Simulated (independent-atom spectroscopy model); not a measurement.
## Simulated characterisation of YbGe₂Pd₂

Density 9.608 g/cm³ (from a cell in the Crystallography Open Database); formula mass 531 g/mol; mass fractions Yb 32.6 %, Ge 27.3 %, Pd 40.1 %.

**Photoelectron survey.** Simulated without chemical shifts from Dirac-Slater cross sections, dipole angular factors and TPP-2M paths; analyser transmission is flat. The TPP-2M gap parameter is set to 0, which shortens the paths if the solid is an insulator. Listed are full shells bound by more than 14 eV, with kinetic energy above 150 eV and area above 1 % of the strongest (a doublet is listed only if both partners pass the cuts on binding and kinetic energy, and then whole if its stronger partner passes 1 %); Auger lines and the 2s levels of N, O and F are left out, and shallow levels are bands in real solids.

Conditions: photon energy 1253.6 eV, 90° between source and analyser.

```csv
binding energy (eV),assignment,relative intensity
24.1,Yb 5p3/2,3.4
29.2,Ge 3d5/2,11.7
29.8,Ge 3d3/2,8.0
30.3,Yb 5p1/2,1.6
50.9,Pd 4p3/2,15.0
52.0,Yb 5s,1.8
55.7,Pd 4p1/2,7.6
87.1,Pd 4s,7.2
120.8,Ge 3p3/2,28.7
124.9,Ge 3p1/2,14.8
180.1,Ge 3s,14.1
182.4,Yb 4d5/2,41.3
191.2,Yb 4d3/2,27.9
335.2,Pd 3d5/2,100.0
339.7,Yb 4p3/2,20.7
340.5,Pd 3d3/2,68.6
388.7,Yb 4p1/2,8.2
480.5,Yb 4s,7.2
532.3,Pd 3p3/2,61.4
559.9,Pd 3p1/2,29.3
671.6,Pd 3s,20.5
```

**Electron-excited X-ray lines.** Line intensities are computed for a thin foil, without absorption or detector efficiency. Only a fixed set of main lines is modelled (Kα, Kβ; from Sc Lℓ, Lη, Lα, Lβ1-4,6,15, Lγ1-3; from Gd Mα and Mβ, which are rough), and Siegbahn partners within 80 eV are merged at their weighted mean. Lines under 0.5 % are left out.

Conditions: 200 keV beam, spectrum up to 20 keV.

```tsv
energy (keV)	assignment	relative intensity
1.037	Ge Lℓ	4.7
1.068	Ge Lη	1.8
1.188	Ge Lα1,2	96.2
1.219	Ge Lβ1	40.7
1.291	Ge Lβ3,4	5.3
1.522	Yb Mα1,2	79.8
1.570	Yb Mβ	20.6
2.503	Pd Lℓ	3.7
2.660	Pd Lη	1.1
2.838	Pd Lα1,2	100.0
2.990	Pd Lβ1	37.1
3.062	Pd Lβ3,4	8.6
3.087	Pd Lβ6	0.69
3.172	Pd Lβ2,15	8.1
3.329	Pd Lγ1	3.1
3.553	Pd Lγ2,3	1.5
6.545	Yb Lℓ	2.1
7.411	Yb Lα1,2	47.8
7.580	Yb Lη	0.54
8.313	Yb Lβ4	3.9
8.402	Yb Lβ1	20.0
8.537	Yb Lβ3	5.2
8.757	Yb Lβ2,15	8.1
9.780	Yb Lγ1	3.6
9.876	Ge Kα1,2	80.8
10.121	Yb Lγ2,3	2.2
10.980	Ge Kβ1,3	11.6
```

**Photon attenuation.** Mixture-rule values, computed from tabulated elemental coefficients (Elam et al. 2002): photoabsorption, coherent and incoherent scattering.

| hν (keV) | μ/ρ (cm²/g) | half-value layer (mm) | photo (%) | coherent (%) | incoherent (%) |
| --- | --- | --- | --- | --- | --- |
| 8.048 | 144.4 | 0.00499 | 97.6 | 2.4 | 0.0 |
| 15 | 78.77 | 0.00916 | 97.6 | 2.3 | 0.1 |
| 21.9 | 28.77 | 0.0251 | 95.8 | 3.8 | 0.3 |
| 40 | 11.11 | 0.0649 | 94.8 | 4.2 | 1.0 |
| 50 | 6.100 | 0.118 | 92.7 | 5.4 | 1.9 |
| 122.1 | 1.188 | 0.607 | 84.6 | 6.1 | 9.3 |
| 140.5 | 0.8434 | 0.855 | 80.6 | 6.7 | 12.8 |
| 338 | 0.1562 | 4.62 | 38.7 | 7.1 | 54.2 |
| 359 | 0.1443 | 5.00 | 35.7 | 6.8 | 57.4 |
| 661.7 | 0.07955 | 9.07 | 14.3 | 3.8 | 81.9 |
